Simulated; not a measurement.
Relaxing BeTl

The calculation used DFT r2SCAN, scalar-relativistic, plane waves, PAW. Run with 500 eV cutoff, 12×12×12 k-mesh, Gaussian smearing of 0.10 eV, no spin polarisation.

What was changed in SrTl: Sr → Be on all its sites, cell and atoms relaxed.

Spin–orbit coupling is left out, which can shift energies with elements as heavy as these.

Command:

```bash
dft run input.yaml --threads 1 --pin off --max-ram 2560MiB --backend cpu --events-out ev --progress --plain --runs-dir out
```

Input:

```yaml
crystal:
  lattice:
    - [3.3611405666, 0.0, 0.0]
    - [0.0, 3.3611405666, 0.0]
    - [0.0, 0.0, 3.3611405666]
  atoms:
    - { symbol: Be, position: [0.0, 0.0, 0.0] }
    - { symbol: Tl, position: [0.5, 0.5, 0.5] }
basis:
  ecutwfc: 500
kpoints:
  mp_grid: { grid: [12, 12, 12] }
hamiltonian:
  xc: r2scan
scf:
  occupations: { method: gaussian, width: 0.1 }
output:
  forces: true
  stress: true
  eigenvalues: true
  write_density: true
  write_potential: true
  elf: true
  volumetric_format: npy
relax:
  adjacent_minimum: "off"
  f_tol: 0.01
  max_steps: 60
  cell: { stress_tol: 0.1 }
```

F is the free energy. Steps run on the plane waves of an earlier cell, but the last one, and at times one on the way, on a freshly chosen basis, so a repeated geometry can differ a little in energy.

Steps:

```tsv
step	F − F(1) (eV)	largest force component (eV/Å)	V (Å³/atom)	P (GPa)
1	0.0000	0.000	18.986	-0.34
2	-0.0001	0.000	18.750	0.30
3	-0.0003	0.000	18.859	0.00
4	-0.0003	0.000	18.859	0.00
```

Relaxed structure:

```
CELL_PARAMETERS angstrom
3.35364 0.00000 0.00000
0.00000 3.35364 0.00000
0.00000 0.00000 3.35364
ATOMIC_POSITIONS crystal
Be 0.00000 0.00000 0.00000
Tl 0.50000 0.50000 0.50000
```

Symmetry: Pm-3m, No. 221, cubic system. Conventional cell: a = 3.354 Å, b = 3.354 Å, c = 3.354 Å, α = 90.00°, β = 90.00°, γ = 90.00°. Be (site symmetry m-3m) has 8 Tl at 2.90 Å as nearest neighbours. Around Tl (site symmetry m-3m) lie 8 Be at 2.90 Å.

The run converged. It took 16 s on 1 thread of AMD EPYC 7R43 64-Core Processor (Zen 3), on a shared host, peak memory 0.48 GiB.